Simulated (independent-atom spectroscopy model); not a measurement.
X-ray reflectivity of La / SiC

Model calculation of the specular X-ray reflectivity by Parratt recursion with Névot-Croce roughness and Henke factors; no beam divergence or background; θ is the grazing angle of incidence, not 2θ. Photon energy 8047.8 eV; layers from the top.

```csv
layer,density (g/cm³),thickness (nm),roughness of its top (nm)
La,5.29,3.1,0.64
SiC,3.21,substrate,0.47
```

| θ (°) | log₁₀ R |
| --- | --- |
| 0.1 | -0.05 |
| 0.15 | -0.07 |
| 0.2 | -0.11 |
| 0.25 | -0.19 |
| 0.3 | -1.01 |
| 0.35 | -1.38 |
| 0.4 | -1.63 |
| 0.45 | -1.83 |
| 0.5 | -2.00 |
| 0.55 | -2.15 |
| 0.6 | -2.29 |
| 0.65 | -2.42 |
| 0.7 | -2.56 |
| 0.75 | -2.69 |
| 0.8 | -2.82 |
| 0.85 | -2.95 |
| 0.9 | -3.09 |
| 0.95 | -3.23 |
| 1 | -3.37 |
| 1.05 | -3.52 |
| 1.1 | -3.68 |
| 1.15 | -3.85 |
| 1.2 | -4.02 |
| 1.25 | -4.21 |
| 1.3 | -4.40 |
| 1.35 | -4.61 |
| 1.4 | -4.82 |
| 1.45 | -5.03 |
| 1.5 | -5.23 |
| 1.55 | -5.39 |
| 1.6 | -5.49 |
| 1.65 | -5.54 |
| 1.7 | -5.55 |
| 1.75 | -5.54 |
| 1.8 | -5.54 |
| 1.85 | -5.55 |
| 1.9 | -5.56 |
| 1.95 | -5.60 |
| 2 | -5.64 |
| 2.05 | -5.69 |
| 2.1 | -5.76 |
| 2.15 | -5.84 |
| 2.2 | -5.92 |
| 2.25 | -6.02 |
| 2.3 | -6.13 |
| 2.35 | -6.25 |
| 2.4 | -6.38 |
| 2.45 | -6.52 |
| 2.5 | -6.68 |
| 2.55 | -6.85 |
| 2.6 | -7.04 |
| 2.65 | -7.25 |
| 2.7 | -7.49 |
| 2.75 | -7.75 |
| 2.8 | -8.05 |
| 2.85 | -8.40 |
| 2.9 | -8.74 |
| 2.95 | -8.93 |
| 3 | -8.87 |
| 3.05 | -8.73 |

The reflectivity stays below one half from 0.3° on. Away from its ends the grid shows 1 minimum deeper than 0.02 in log₁₀ R, and log₁₀ R is -8.7 at 3.05°.
